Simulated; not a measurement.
Input:

Input:
```yaml
crystal:
  lattice:
    - [0.0, 2.58, 2.58]
    - [2.58, 0.0, 2.58]
    - [2.58, 2.58, 0.0]
  atoms:
    - { symbol: Ce, position: [0.0, 0.0, 0.0], spin: 1.0 }
kpoints:
  mp_grid: { grid: [11, 11, 11] }
basis: { xc_grid: 2 }
hamiltonian:
  xc: pbe
  pseudopotentials: { paw: { folder: ./paw }, kind: paw }
magnetization: { spin_polarized: true }
scf:
  occupations: { method: gaussian, width: 0.1 }
relax:
  f_tol: 0.02
  max_steps: 150
  cell: {}
output: { eigenvalues: true, populations: true }
```

Output (shortened):

```
Ce: projections on atomic orbitals take those of the free atom [Kr 4d10] 4f1 5s2 5p6 5d1 6s2, of charge +0.00 (hamiltonian.pseudopotentials.projection_atoms) …
Pseudopotential: Ce, paw, valence charge 12
Functional definition: PBE
Crystal: 1 atoms, lattice volume = 34.347 Å³
Basis set: ecut = 420 eV, 645 PW (Γ), exchange–correlation on 50×50×50 points (8 copies of the dense FFT grid, shifted against one another)
Bands: 16, of which v1, the nominal top of the filled ones, is band 6 counted from 1 (5 counted from 0)
Symmetry: 48 space group operations
Space group: Fm-3m (ITA 225), of the structure as read, at distance tolerance 3.3e-5 Å
k-points: 56 of 1331
Starting moments: Σ|m| = 1 μB on 1 of 1 site
Mixer restart at iter 1: flushing history
the search or the solves at the SCF's close seem to have found levels that the self-consistency loop had missed (the run counts 1) …
SCF 1 converged in 12 iterations: F = -6575.639321 eV  dr2 = 4.33e-10
relax step   1: F+E_penalty+E_count = -6575.63932133 eV  Δ(F+E_penalty+E_count) = +0.000e0 eV  max|allowed force component| = 0.000e0 eV/Å  Δτ_max = 0.0000 Å  P = -5.199 GPa  Ω = 34.347 Å³  (12 SCF iters, dr2 threshold 1.00e-7 eV, accepted)
Crystal: 1 atoms, lattice volume = 30.277 Å³
Basis set: ecut = 420 eV, 609 PW (Γ), exchange–correlation on 50×50×50 points (8 copies of the dense FFT grid, shifted against one another)
Starting moments: Σ|m| = 1 μB on 1 of 1 site; this step starts from the density that it was given
WARN: the starting moments were not kept: the SCF closed with an absolute magnetisation of 3.9e-6 μB, where they sum to 1 μB in size (1 site) …
SCF 2 converged in 10 iterations: F = -6575.769407 eV  dr2 = 7.84e-9
relax step   2: F+E_penalty+E_count = -6575.76940694 eV  Δ(F+E_penalty+E_count) = -1.301e-1 eV  max|allowed force component| = 0.000e0 eV/Å  Δτ_max = 0.0000 Å  P = -4.089 GPa  Ω = 30.277 Å³  energy of the carried Pulay correction = +8.535e-5 eV  (10 SCF …
Crystal: 1 atoms, lattice volume = 25.890 Å³
Basis set: ecut = 420 eV, 531 PW (Γ), exchange–correlation on 50×50×50 points (8 copies of the dense FFT grid, shifted against one another)
the starting moments were not kept: the SCF closed with an absolute magnetisation of 7.8e-7 μB, where they sum to 1 μB in size (1 site) …
SCF 3 converged in 9 iterations: F = -6575.821458 eV  dr2 = 3.42e-10
relax step   3: F+E_penalty+E_count = -6575.82145827 eV  Δ(F+E_penalty+E_count) = -5.205e-2 eV  max|allowed force component| = 0.000e0 eV/Å  Δτ_max = 0.0000 Å  P = +1.011 GPa  Ω = 25.890 Å³  energy of the carried Pulay correction = +1.903e-4 eV  (9 SCF iters, …
Crystal: 1 atoms, lattice volume = 26.655 Å³
the starting moments were not kept: the SCF closed with an absolute magnetisation of 3.3e-7 μB, where they sum to 1 μB in size (1 site) …
SCF 4 converged in 9 iterations: F = -6575.823307 eV  dr2 = 2.89e-10
relax step   4: F+E_penalty+E_count = -6575.82330710 eV  Δ(F+E_penalty+E_count) = -1.849e-3 eV  max|allowed force component| = 0.000e0 eV/Å  Δτ_max = 0.0000 Å  P = -0.204 GPa  Ω = 26.655 Å³  energy of the carried Pulay correction = +1.709e-4 eV  (9 SCF iters, …
Crystal: 1 atoms, lattice volume = 26.524 Å³
the starting moments were not kept: the SCF closed with an absolute magnetisation of 5.9e-6 μB, where they sum to 1 μB in size (1 site) …
SCF 5 converged in 7 iterations: F = -6575.823397 eV  dr2 = 1.58e-10
relax step   5: F+E_penalty+E_count = -6575.82339677 eV  Δ(F+E_penalty+E_count) = -8.967e-5 eV  max|allowed force component| = 0.000e0 eV/Å  Δτ_max = 0.0000 Å  P = -0.005 GPa  Ω = 26.524 Å³  energy of the carried Pulay correction = +1.742e-4 eV  (7 SCF iters, …
Crystal: 1 atoms, lattice volume = 26.524 Å³
Basis set: ecut = 420 eV, 531 PW (Γ), exchange–correlation on 48×48×48 points (8 copies of the dense FFT grid, shifted against one another)
the starting moments were not kept: the SCF closed with an absolute magnetisation of 1.8e-8 μB, where they sum to 1 μB in size (1 site) …
SCF 6 converged in 8 iterations: F = -6575.823170 eV  dr2 = 1.48e-14
relax step   6: F+E_penalty+E_count = -6575.82316989 eV  Δ(F+E_penalty+E_count) = +2.269e-4 eV  max|allowed force component| = 0.000e0 eV/Å  Δτ_max = 0.0000 Å  P = -0.006 GPa  Ω = 26.524 Å³  stress off target by 5.93e-3 GPa  SCF on the basis re-selected at …
the relaxation's final electronic state is not compared with the one that a single-point calculation of its input finds at the relaxed geometry …
SCF converged after 8 iterations
Magnetization: 0.0000 μB (6.0000 up, 6.0000 down)
Absolute magnetization: 0.0000 μB (∫|ρ↑−ρ↓|, with the PAW one-centre terms)
Spin contamination: 0.0000 ħ² per cell (⟨S²⟩ above its minimum at these occupations)
Per-site moments (μB) at R_I (Å): [(-1.344615885037175e-9, 1.3808286171874045)]
Free energy (F): -6575.823170 eV
Harris-Foulkes:  -6575.823170 eV  (|F-HF|=1.82e-12)
Internal energy: -6575.815801 eV  (E = F + TS)
E sigma→0 (E₀):  -6575.819486 eV
Entropy (-TS):   -0.007369 eV (-7.369 meV/atom)
Fermi energy:    15.782814 eV
--- Per-component energies (eV) ---
  E_band       = 14.201339
  E_kinetic    = 236.189984
  E_local      = -312.231234  (includes V_loc(G=0)·N_el)
  E_nonlocal   = 110.658482
  E_hartree    = 119.152723
  E_xc         = -145.702301
  E_vxc        = -171.003973  (∫ρ·V_xc dr)
  E_paw        = -5579.777027  (= ΣΔE_a)
  E_vpaw       = -87.717369  (= ΣTr[D̂ρ^β])
  E_aug_tail   = 0.000000  (compensation charges beyond the density's cutoff)
  E_ewald      = -1004.106429
  E_smearing   = -0.007369  (= −TS)
  E_closure    = 0.000000  (closes the sum)
  Σ components = -6575.823170   (vs F -6575.823170, Δ=0.00e0)
--- Forces (eV/Å), atoms counted from 1 ---
  atom   1  Ce     0.00000000     0.00000000     0.00000000
  max |Σ_I F_I| component: 0.0 eV/Å
--- Stress (GPa, compression-positive) ---
       -0.005926       0.000000       0.000000
        0.000000      -0.005926       0.000000
        0.000000       0.000000      -0.005926
  P = ⅓ Tr σ = -0.0059 GPa (-0.059 kbar)
--- Band table (eV; the first three rows and the last of 112) ---
  k-point 0 ↑: bands = ["-18.9555", "-0.1253", "-0.1253", "-0.1253", "12.9232", "15.5820", "16.1692", "16.1692", "16.1692", "16.9242", "16.9242", "16.9242", "17.5121", "17.5121", "17.5121", "20.9164"]
  k-point 1 ↑: bands = ["-18.9166", "-0.3967", "-0.1553", "-0.1553", "13.2857", "15.4894", "16.1370", "16.1831", "16.1831", "16.7395", "16.7395", "16.9260", "17.5149", "17.8289", "17.8289", "20.7739"]
  k-point 2 ↑: bands = ["-18.8103", "-1.0720", "-0.2344", "-0.2344", "13.9959", "15.4667", "16.0481", "16.2253", "16.2253", "16.5331", "16.5331", "16.9309", "17.6227", "18.2106", "18.2106", "20.7074"]
  k-point 55 ↓: bands = ["-18.2617", "-2.1141", "-1.9718", "-1.1716", "14.5400", "15.7375", "15.9928", "16.0375", "16.4444", "16.4870", "16.6824", "16.8199", "17.2170", "17.9448", "20.2164", "24.2690"]
--- Relaxed structure (5 steps of the walk, 5 accepted, 1 SCFs on fresh bases) ---
  F+E_penalty+E_count = -6575.82316989 eV   max|allowed force component| = 0.000e0 eV/Å   (the final SCF, on the basis selected at the relaxed cell)
  cell:  # Å, volume = 26.5236 Å³
    - [0.0, 2.367014009380987, 2.367014009380987]
    - [2.367014009380987, 0.0, 2.367014009380987]
    - [2.367014009380987, 2.367014009380987, 0.0]
  atoms:
    - { symbol: Ce, position: [0.0, 0.0, 0.0] }
--- Löwdin populations: 1 site ---
  site symbol       q [e]    m [muB]
     0     Ce     11.9817     0.0000
  spilling = 0.001525 (of n_electrons = 12.000000)
```

Cost: around 30 core-seconds (rough) on shared cores.

The PBE relaxation kept the symmetry of its start. The workflow began spin-polarised and lost its moments. The 4f shell is in the valence. No Hubbard U is applied. Scalar-relativistic: spin–orbit coupling is off unless named, which matters more the heavier the elements.

Potentials: the earlier of the program's two PAW sets.

The program is a plane-wave DFT code.
